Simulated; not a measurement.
## LaAl₂Si₂: computed property card

LaAl₂Si₂:
```yaml
crystal:
  lattice:
    - [4.24780, 0.00000, 0.00000]
    - [-2.12390, 3.67870, 0.00000]
    - [0.00000, 0.00000, 6.99372]
  atoms:
    - { symbol: La, position: [0.00000, 0.00000, 0.00000] }
    - { symbol: Al, position: [0.33333, 0.66667, 0.63704] }
    - { symbol: Al, position: [0.66667, 0.33333, 0.36296] }
    - { symbol: Si, position: [0.33333, 0.66667, 0.27306] }
    - { symbol: Si, position: [0.66667, 0.33333, 0.72694] }
```

Space group P-3m1 (No. 164); conventional cell a = b = 4.2478 Å, c = 6.9937 Å, α = β = 90.00°, γ = 120.00°.

Method: the unnamed program at the PBE level (PAW). Structure relaxed to zero pressure with the same functional. Other levels are named where they apply.

### Cell and energy

```json
{
 "volume_per_atom": "21.86 Å³",
 "density": "3.78 g/cm³",
 "Formation energy from the elements (no fitted shifts)": "-0.42 eV/atom"
}
```

### Electronic structure

```json
{
  "electronic_character": "metallic (no gap)",
  "Density of states at the Fermi level": "0.40 states/eV per atom (mean over ±0.08 eV)"
}
```

The first step of the workflow began from a Materials Project structure, measured or hypothetical; the Crystallography Open Database copy checked does not list it. Whether it is the stable phase at ambient conditions was not checked. The cell was relaxed with PBE under the symmetry of its start; its stability against distortions is not shown here. The references are the lowest solids computed at this level, not always the standard phases. Scalar-relativistic: spin–orbit coupling is off unless named, which matters more the heavier the elements.

Potentials: the earlier of the program's two PAW sets.
